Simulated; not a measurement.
input.yaml

```yaml
crystal:
  lattice:
    - [4.5417057247, 0.0, 0.0]
    - [-2.2708528623, 3.9332325341, 0.0]
    - [0.0, 0.0, 4.996167351]
  atoms:
    - { symbol: Ca, position: [0.3333333333, 0.6666666667, 0.0069761578] }
    - { symbol: Ga, position: [0.0, 0.0, 0.5664325336] }
    - { symbol: Sn, position: [0.6666666667, 0.3333333333, 0.4585846978] }
    - { symbol: H, position: [0.0, 0.0, 0.9949066107] }
basis:
  ecutwfc: 420
kpoints:
  mp_grid: { grid: [9, 9, 8] }
hamiltonian:
  xc: pbesol
scf:
  occupations: { method: gaussian, width: 0.05 }
output:
  forces: true
  stress: true
  eigenvalues: true
  populations: true
```

It can be run as
```bash
dft run input.yaml --threads 1 --pin off --backend cpu --events-out ev --progress --plain --runs-dir out  # memory cap (--max-ram) not shown
```

Theory: DFT PBEsol, scalar-relativistic, plane waves, PAW.

From the run's log, abridged:

```
Pseudopotentials: kind: paw
Pseudopotential: Ca, paw, valence charge 10, recommended cutoff 420 eV (normal)
Pseudopotential: Ga, paw, valence charge 13, recommended cutoff 420 eV (normal)
Pseudopotential: Sn, paw, valence charge 14, recommended cutoff 420 eV (normal)
Pseudopotential: H, paw, valence charge 1, recommended cutoff 420 eV (normal)
Functional definition: PBEsol
Crystal: 4 atoms, lattice volume = 89.249 Å³
Basis set: ecut = 420 eV, 1739 PW (Γ), exchange–correlation on 64×64×72 points (8 copies of the dense FFT grid, shifted against one another)
Bands: 23, of which v1, the nominal top of the filled ones, is band 19 counted from 1 (18 counted from 0)
Symmetry: 6 space group operations
Space group: P3m1 (ITA 156), of the structure as read, at distance tolerance 4.5e-5 Å
k-points: 81 of 648 (time reversal used)
Initial density: superposition of atomic densities (neutral atoms: chi_scale 0, normalization atom), corrected by the library's trained network
Initial wavefunctions: pseudopotential atomic-orbital guess
Functional: x = pbesol(κ = 0.804, μ = 0.12345679), c = pbesol(β = 0.046)
SCF iter   1: F=—  HF=-11503.592902 eV  |F-HF|=—  |Δ(HF+E_count)|=         —  Δρ=4.02e-3  dr2=1.37e-2  ethr=1.77e-3  ⟨swp⟩=8.0  Hψ=10181  notcnv=0
SCF iter   2: F=—  HF=-11503.589829 eV  |F-HF|=—  |Δ(HF+E_count)|=   3.07e-3  Δρ=2.06e-3  dr2=4.67e-3  ethr=3.60e-5  ⟨swp⟩=2.4  Hψ=3441  notcnv=0
SCF iter   3: F=—  HF=-11503.588615 eV  |F-HF|=—  |Δ(HF+E_count)|=   1.21e-3  Δρ=6.26e-4  dr2=2.80e-4  ethr=1.23e-5  ⟨swp⟩=2.0  Hψ=2672  notcnv=0
SCF iter   4: F=—  HF=-11503.588444 eV  |F-HF|=—  |Δ(HF+E_count)|=   1.71e-4  Δρ=1.90e-4  dr2=3.01e-5  ethr=7.38e-7  ⟨swp⟩=2.0  Hψ=2674  notcnv=0
SCF iter   5: F=—  HF=-11503.588439 eV  |F-HF|=—  |Δ(HF+E_count)|=   4.87e-6  Δρ=7.17e-5  dr2=5.36e-6  ethr=7.93e-8  ⟨swp⟩=2.0  Hψ=2701  notcnv=0
SCF iter   6: F=—  HF=-11503.588440 eV  |F-HF|=—  |Δ(HF+E_count)|=   6.43e-7  Δρ=1.85e-5  dr2=3.69e-7  ethr=1.41e-8  ⟨swp⟩=2.0  Hψ=2143  notcnv=0
SCF iter   7: F=-11503.588440 eV  HF=-11503.588440 eV  |F-HF|=4.87e-9  |Δ(HF+E_count)|=   8.28e-8  Δρ=4.00e-6  dr2=1.58e-8  ethr=2.63e-10  ⟨swp⟩=6.1  Hψ=8436  notcnv=0
SCF 1 converged in 7 iterations: F = -11503.588440 eV  dr2 = 1.58e-8
SCF converged after 7 iterations
Free energy (F): -11503.588440 eV
Harris-Foulkes:  -11503.588440 eV  (|F-HF|=4.87e-9)
Internal energy: -11503.588036 eV  (E = F + TS)
E sigma→0 (E₀):  -11503.588238 eV
Entropy (-TS):   -0.000404 eV (-0.101 meV/atom)
Fermi energy:    7.489855 eV
--- Per-component energies (eV) ---
  E_band       = -337.649826
  E_kinetic    = 590.279208
  E_local      = -4020.132309  (includes V_loc(G=0)·N_el)
  E_nonlocal   = 459.516486
  E_hartree    = 1899.267916
  E_xc         = -590.479729
  E_vxc        = -334.408922  (∫ρ·V_xc dr)
  E_paw        = -6851.739922  (= ΣΔE_a)
  E_vpaw       = -831.439136  (= ΣTr[D̂ρ^β])
  E_aug_tail   = -0.001184  (compensation charges beyond the density's cutoff)
  E_ewald      = -2991.565114
  E_core_change = 1.266612  (= ΣΔE_core)
  E_smearing   = -0.000404  (= −TS)
--- Forces (eV/Å), atoms counted from 1 ---
  atom   1  Ca     0.00000000     0.00000000    -0.12830742
  atom   2  Ga     0.00000000     0.00000000     0.91079271
  atom   3  Sn     0.00000000     0.00000000    -0.19390737
  atom   4  H      0.00000000     0.00000000    -0.58858154
--- Stress (GPa, compression-positive) ---
       -5.833267       0.000000       0.000000
        0.000000      -5.833267       0.000000
        0.000000       0.000000      -4.544626
  P = ⅓ Tr σ = -5.4037 GPa (-54.037 kbar)
--- Band table (eV; the first three rows and the last of 81) ---
  k-point 0: bands = ["-34.1903", "-15.3158", "-15.2146", "-15.2146", "-13.6513", "-13.6513", "-13.5666", "-13.5666", "-13.5625", "-7.5976", "-7.5825", "-7.5825", "-7.5543", "-7.5543", "-2.2753", "3.9303", "5.4268", "6.7587", "6.7587", "7.5203", "10.0949", "10.1241", "10.1241"]
  k-point 1: bands = ["-34.1903", "-15.3168", "-15.2146", "-15.2146", "-13.6514", "-13.6514", "-13.5665", "-13.5665", "-13.5622", "-7.5969", "-7.5826", "-7.5826", "-7.5543", "-7.5543", "-2.2204", "3.4278", "5.8301", "6.8172", "6.8172", "7.7246", "9.6952", "9.6952", "10.2393"]
  k-point 2: bands = ["-34.1902", "-15.3194", "-15.2145", "-15.2145", "-13.6517", "-13.6517", "-13.5663", "-13.5663", "-13.5615", "-7.5951", "-7.5827", "-7.5827", "-7.5544", "-7.5544", "-2.0757", "2.6369", "6.3979", "6.9762", "6.9762", "8.1144", "9.2656", "9.2656", "10.2021"]
  k-point 80: bands = ["-34.1889", "-15.3190", "-15.2344", "-15.2292", "-13.6509", "-13.6495", "-13.5685", "-13.5662", "-13.5534", "-7.5909", "-7.5744", "-7.5713", "-7.5594", "-7.5451", "0.2973", "0.8873", "3.3418", "4.1790", "5.8256", "8.6671", "10.4545", "10.5397", "10.7700"]
--- Löwdin populations: 4 sites ---
  site symbol q [e]
     0     Ca      8.2992
     1     Ga     13.6007
     2     Sn     14.4849
     3      H      1.3192
  spilling = 0.007789 (of n_electrons = 38.000000)
```

The run converged.

Timing: the PBEsol single point behind this (4 atoms in its input) took 37 s on one thread (processor not recorded). The program was a development build.
